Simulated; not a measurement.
The relaxed structure here is a generated cell of TiAl: the first start was made by placing the elements on the sites of a structure type, and the end was not matched to a known phase here, so it may be hypothetical. Known forms of TiAl include space group No. 123.

One stationary structure of TiAl. Space group P6₃/mmc (No. 194). Calculation: PBE (plane waves to 420 eV, PAW, scalar-relativistic).

```cif
data_Al2Ti2
_chemical_formula_sum 'Ti2 Al2'
_space_group_name_H-M_alt 'P63/mmc'
_space_group_IT_number 194
_space_group_name_Hall '-P 6c 2c'
_cell_length_a 4.62163
_cell_length_b 4.62163
_cell_length_c 5.16941
_cell_angle_alpha 90.000
_cell_angle_beta 90.000
_cell_angle_gamma 120.000
loop_
_atom_site_label
_atom_site_type_symbol
_atom_site_symmetry_multiplicity
_atom_site_Wyckoff_symbol
_atom_site_fract_x
_atom_site_fract_y
_atom_site_fract_z
_atom_site_occupancy
Ti1 Ti 2 d 0.66667 0.33333 0.25000 1
Al1 Al 2 c 0.33333 0.66667 0.25000 1
```

For TiAl, the volume per atom is 23.91 Å³. The density comes out as 2.60 g/cm³ and the band gap is zero (metallic). The density of states at the Fermi level comes out as about 1.8 states/eV/atom (0.05 eV Fermi–Dirac broadening, 12×12×9 k-mesh), the shortest distances comes out as Al–Ti 2.58 Å and the k-mesh is 12×12×9.

No spin polarisation in the result. A magnetic state may lie lower.

The run could not lose the symmetry of its start, so the end can be a saddle point.
